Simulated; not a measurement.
Hf2Si:
```
Hf2Si
1.0
    1.83522     1.05957     5.06643
   -1.83522     1.05957     5.06643
    0.00000    -2.11913     5.06643
Hf Si
2 1
Direct
  0.76115   0.76115   0.76115
  0.23885   0.23885   0.23885
  0.00000   0.00000   0.00000
```

Relaxed with LDA. Special points in fractions of this cell's reciprocal vectors: Γ (0.000, 0.000, 0.000); T (0.500, 0.500, 0.500); H2 (0.804, 0.196, 0.500); H0 (0.500, -0.196, 0.196); L (0.500, 0.000, 0.000); S0 (0.348, -0.348, 0.000); S2 (0.652, 0.000, 0.348); F (0.500, 0.000, 0.500).

Problem. List the band energies nearest the Fermi level at these points for LDA in a plane-wave PAW code.

Solution. In eV from the Fermi level; about four levels below and three above (degenerate sets whole), none deeper than 8.9 eV; points with the same levels are listed once.

| k | below | above |
|---|---|---|
| Γ | -1.60 -1.60 -1.36 -0.18 -0.18 | 2.43 2.46 2.46 |
| T | -5.87 -0.97 -0.81 -0.81 | 0.37 0.37 1.39 1.39 |
| H2 | -3.58 -2.19 -1.32 -0.55 | 0.63 2.37 2.41 |
| L | -2.67 -1.69 -1.18 -0.94 | 0.55 1.18 2.59 |
| S0 | -3.48 -2.14 -1.32 -0.70 | 0.82 2.03 2.25 |
| F | -2.13 -2.00 -1.64 -1.30 | 2.26 2.60 3.26 |

Space group R-3m. The start of the workflow was typed in or built on a structure type; neither database checked (COD, Materials Project) lists it. Its standing as an ambient phase is unchecked. The LDA relaxation kept the symmetry of its start; its stability against distortions is not shown here. No spin polarisation was allowed. The volume moved by -41 % from the start of the relaxation. Spin–orbit coupling is left out wherever it is not named.

Potentials: the earlier of the program's two PAW sets. The files were generated under PBE; for other functionals the program regenerates the frozen cores, and for LDA and PBEsol the local potential too.
